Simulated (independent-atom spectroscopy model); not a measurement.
Microprobe k-ratios of MgO

Material: MgO, density 3.58 g/cm³ (nominal value). k-ratios are calculated against notional pure-element standards by Monte Carlo with 8000 tracks; absorption is included, secondary fluorescence is not, and H to Be give no line. Absorption of lines under 1 keV comes from tables that are poor there, so their k-ratios are uncertain by tens of per cent; lines near an edge of the matrix are ill-defined too.

Beam 20 keV at normal incidence, take-off angle 52.5°.

```
 line  mass share (%)  k-ratio  k / mass fraction  escaping fraction  mean depth (nm)
Mg Kα            60.3    0.437               0.72               0.61              920
 O Kα            39.7    0.233               0.59               0.33              960
```

Run: 0.65 s of CPU time on 1 thread of Intel(R) Xeon(R) Processor @ 2.60GHz (shared host), peak memory 0.87 GiB. The time includes the standards where they had not yet been cached.
